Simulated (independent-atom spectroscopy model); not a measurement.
PaNi₃: electron-excited X-ray lines

Material: PaNi₃, density 11.93 g/cm³ (from a DFT-relaxed cell). Calculated thin-foil intensities (RBEB ionisation, xraylib yields and rates) for an ideal detector. Only a fixed set of main lines is modelled (Kα, Kβ; from Sc Lℓ, Lη, Lα, Lβ1-4,6,15, Lγ1-3; from Gd Mα and Mβ, which are rough), and Siegbahn partners within 80 eV are merged at their weighted mean. Lines under 0.5 % are left out.

Conditions: 100 keV beam, spectrum up to 20 keV.

```
energy (keV)  assignment  relative intensity
       0.743       Ni Lℓ                 7.4
       0.760       Ni Lη                 1.9
       0.851    Ni Lα1,2               100.0
       0.868      Ni Lβ1                27.5
       0.940    Ni Lβ3,4                 5.3
       3.086    Pa Mα1,2                64.3
       3.240       Pa Mβ                38.3
       7.472    Ni Kα1,2                93.6
       8.265    Ni Kβ1,3                12.7
      11.372       Pa Lℓ                 1.5
      13.127      Pa Lα2                 2.5
      13.291      Pa Lα1                21.8
      16.022   Pa Lβ2,15                 5.0
      16.104      Pa Lβ4                 1.0
      16.708      Pa Lβ1                 7.1
      16.931      Pa Lβ3                0.91
      19.571      Pa Lγ1                 1.6
```

Problem. How do the shares of the listed intensity compare with the atomic fractions?

Solution. Ni: 63.3 % of the intensity, 75.0 % of the atoms; Pa: 36.7 % of the intensity, 25.0 % of the atoms. Ionisation cross sections and fluorescence yields differ from line to line.
